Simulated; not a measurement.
Formation energies at 0 K from plane-wave PAW PBEsol, against the elements in the same set-up, with no fitted corrections:

| phase | ΔH_f (eV/atom) |
|---|---|
| Ti2C, Fd-3m (Ti on 32e, C on 16d) | -0.709 |
| TiC2, P-3m1 (Ti on 1a, C on 2d) | 0.344 |
| TiC, rock salt | -0.909 |

**Question.** Is TiC, rock salt stable against these phases and the elements?

**Answer.** The lowest competing mixture is 0.75 Ti2C + 0.25 C (fractions of atoms) at -0.531 eV/atom, so it lies 377 meV/atom below it and is stable within this set. The full set behind this holds at least three quarters of the ordered compounds of these elements in the selection from the Crystallography Open Database that was checked; others could change the result.

Typed or built starts, not in the databases checked: TiC2, P-3m1 (Ti on 1a, C on 2d). Standing as an ambient phase not checked: Ti2C, Fd-3m (Ti on 32e, C on 16d). All cells were relaxed under the symmetry of their starts (and spin orders); stability against distortions was not tested throughout. Named crystals with no word on spin ran without spin polarisation.

Potentials: the earlier of the program's two PAW sets. The files were generated under PBE; for other functionals the program regenerates the frozen cores, and for LDA and PBEsol the local potential too.

Formation energies count from the lowest solids of the elements computed at the same level, not from gases.
